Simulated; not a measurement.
CeN:
```
CeN
1.0
    0.00000     2.52453     2.52453
    2.52453     0.00000     2.52453
    2.52453     2.52453     0.00000
Ce N
1 1
Direct
  0.00000   0.00000   0.00000
  0.50000   0.50000   0.50000
```

Relaxed with PBE. Special points in fractions of this cell's reciprocal vectors: Γ (0.000, 0.000, 0.000); X (0.500, 0.000, 0.500); U (0.625, 0.250, 0.625); K (0.375, 0.375, 0.750); L (0.500, 0.500, 0.500); W (0.500, 0.250, 0.750).

Question: List the band energies nearest the Fermi level at these points for PBE in a plane-wave PAW code.

Answer: In eV from the Fermi level; about four levels below and three above (degenerate sets whole), none deeper than 8.9 eV; points with the same levels are listed once.

| k | below | above |
|---|---|---|
| Γ | -2.03 -2.03 -2.03 | 0.04 0.87 0.87 0.87 |
| X | -1.56 -1.56 -1.29 -0.93 | 0.46 0.54 0.62 0.62 |
| U | -2.74 -2.37 -1.31 -0.12 | 0.44 0.47 0.61 |
| L | -4.51 -3.51 -3.51 | 0.30 0.40 0.40 |
| W | -3.29 -1.53 -1.53 | 0.21 0.21 0.56 0.56 |

Space group Fm-3m (rock salt). The first step of the workflow began from a Materials Project structure, measured or hypothetical; the Crystallography Open Database files this formula in space group No. 225, but the cells were not matched. Whether it is the stable phase at ambient conditions was not checked. The PBE relaxation kept the symmetry of its start; its stability against distortions is not shown here. The workflow began spin-polarised and lost its moments. The 4f shell is in the valence. No Hubbard U is applied. Spin–orbit coupling is left out wherever it is not named.

Potentials: the later of the program's two PAW sets.
